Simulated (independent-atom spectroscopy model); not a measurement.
Simulated ion backscattering from a thin film (Rutherford cross sections with L'Ecuyer screening, mean atomic weights, no energy loss or resonances); ideal resolution, and atoms about as light as the ion give no peak. Conditions: 2.3 MeV ⁴He ions, scattering angle 170°.

**Question.** Which composition gives this spectrum?

| energy (keV) | relative intensity |
| --- | --- |
| 169 | 0.24 |
| 2019 | 100.0 |
| 2053 | 64.6 |

In this model the signal per atom, relative to the largest, is 0.00122 for the peak at 169, 0.774 for the peak at 2019, 1.00 for the peak at 2053.

A. Li₂CeSb₃
B. Li₂CeSb
C. Li₂CeSb₂
D. Li₃CeSb₂

**Answer.** D. Assignments: 169 Li, 2019 Sb, 2053 Ce. Intensity over signal per atom gives Li 0.24/0.00122 ≈ 190, Sb 100.0/0.774 ≈ 130, Ce 64.6/1.00 ≈ 65, in the ratio 3 : 2 : 1.
